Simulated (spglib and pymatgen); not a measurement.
Simulated powder pattern, Fe Kα, λ = 1.93735 Å (kinematic, ideal powder, no thermal factors, no anomalous dispersion; the 14 strongest lines at most, above 1 %, up to 2θ = 90°):

```json
[
 {"2θ (°)": "20.63", "I/Imax (%)": "16"},
 {"2θ (°)": "31.97", "I/Imax (%)": "33"},
 {"2θ (°)": "38.35", "I/Imax (%)": "100"},
 {"2θ (°)": "41.98", "I/Imax (%)": "15"},
 {"2θ (°)": "53.72", "I/Imax (%)": "21"},
 {"2θ (°)": "56.97", "I/Imax (%)": "23"},
 {"2θ (°)": "61.25", "I/Imax (%)": "6.7"},
 {"2θ (°)": "64.99", "I/Imax (%)": "1.8"},
 {"2θ (°)": "66.83", "I/Imax (%)": "4.3"},
 {"2θ (°)": "70.78", "I/Imax (%)": "17"},
 {"2θ (°)": "73.23", "I/Imax (%)": "18"},
 {"2θ (°)": "74.27", "I/Imax (%)": "13"},
 {"2θ (°)": "82.13", "I/Imax (%)": "6.6"}
]
```

To which candidate does the pattern belong?
A) Mg2Si, Fm-3m (No. 225), a = b = c = 6.3396 Å, α = β = γ = 90.00°
B) Si2Mo, I4/mmm (No. 139), a = b = 3.2043 Å, c = 7.8162 Å, α = β = γ = 90.00°
C) BaSi2, P-3m1 (No. 164), a = b = 4.0620 Å, c = 5.4091 Å, α = β = 90.00°, γ = 120.00°
D) Si2Ni, Fm-3m (No. 225), a = b = c = 5.3863 Å, α = β = γ = 90.00°

C, BaSi2, P-3m1 (No. 164), a = b = 4.0620 Å, c = 5.4091 Å, α = β = 90.00°, γ = 120.00°

Other candidates: Si2Mo, DFT-relaxed, Materials Project mp-2592; Si2Ni, DFT-relaxed, Materials Project mp-2291; Mg2Si, DFT-relaxed, Materials Project mp-1367.

Coordinates from mp-7655 of the Materials Project (computed, not measured). Analysis: spglib and pymatgen, 0.01 Å.
